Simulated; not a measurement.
The relaxed structure here is a generated cell of NbAs: the first start was made by a random draw of sites in a space group, and the end was not matched to a known phase here, so it may be hypothetical.

The end point of a relaxation of NbAs. Space group P4/mmm (No. 123). All values below come from PBEsol (plane waves to 420 eV, PAW, scalar-relativistic).

```cif
data_As4Nb4
_chemical_formula_sum 'As4 Nb4'
_space_group_name_H-M_alt 'P4/mmm'
_space_group_IT_number 123
_space_group_name_Hall '-P 4 2'
_cell_length_a 4.86871
_cell_length_b 4.86871
_cell_length_c 7.48751
_cell_angle_alpha 90.000
_cell_angle_beta 90.000
_cell_angle_gamma 90.000
loop_
_atom_site_label
_atom_site_type_symbol
_atom_site_symmetry_multiplicity
_atom_site_Wyckoff_symbol
_atom_site_fract_x
_atom_site_fract_y
_atom_site_fract_z
_atom_site_occupancy
As1 As 1 d 0.50000 0.50000 0.50000 1
As2 As 2 h 0.50000 0.50000 0.17241 1
As3 As 1 a 0.00000 0.00000 0.00000 1
Nb1 Nb 2 e 0.00000 0.50000 0.50000 1
Nb2 Nb 2 f 0.00000 0.50000 0.00000 1
```

| Quantity | Result |
|---|---|
| Volume per atom | 22.19 Å³ |
| Density | 6.28 g/cm³ |
| Band gap | zero (metallic) |
| Density of states at the Fermi level | about 1.3 states/eV/atom (0.05 eV Fermi–Dirac broadening, 10×10×6 k-mesh) |
| Shortest distances | As–Nb 2.43 Å; As–As 2.45 Å; Nb–Nb 3.44 Å |
| k-mesh | 10×10×6 |

Band energies at high-symmetry points (eV from the Fermi level; labels of this space group; no spin-orbit coupling), from −5 eV up to 2.0 eV:

```csv
point,energies
Γ,-4.10 -3.86 -3.86 -3.78 -3.78 -2.87 -2.67 -1.92 -1.83 -1.83 -1.83 -1.82 -0.96 -0.41 -0.41 -0.05 -0.02 -0.02 -0.01 -0.01 0.28 0.71 1.22 1.22 1.79
X,-4.78 -4.10 -4.04 -4.01 -3.62 -3.47 -3.35 -3.27 -2.52 -1.41 -0.76 -0.75 -0.60 -0.50 -0.42 -0.10 0.51 0.57 0.79 0.79 1.02 1.83
M,-4.20 -3.91 -3.78 -3.78 -2.30 -2.30 -2.16 -1.36 -1.36 -0.29 -0.15 -0.15 0.24 0.61 0.79 0.79 1.11 1.59 1.84 1.84
Z,-3.88 -3.88 -3.76 -3.76 -2.65 -2.64 -1.84 -1.52 -1.52 -1.10 -1.10 -1.06 -0.69 -0.13 0.03 0.15 0.15 0.16 0.23 0.23 0.50 0.75 1.13 1.13
R,-4.77 -4.65 -3.93 -3.78 -3.64 -3.27 -2.16 -0.95 -0.92 -0.87 -0.67 -0.52 -0.49 -0.44 -0.25 0.47 0.50 0.72 0.76 0.78 1.61 1.78
A,-3.95 -3.95 -3.86 -2.23 -2.23 -0.78 -0.78 -0.76 -0.17 -0.17 0.39 0.49 0.51 0.79 0.90 1.16 1.44 1.66 1.66 1.84 1.84
```

No spin polarisation in the result. A magnetic state may lie lower.

The run could not lower the symmetry of its start; a shaken copy of this end point relaxes with PBEsol to Pm (No. 6), 0.78 eV/atom lower.
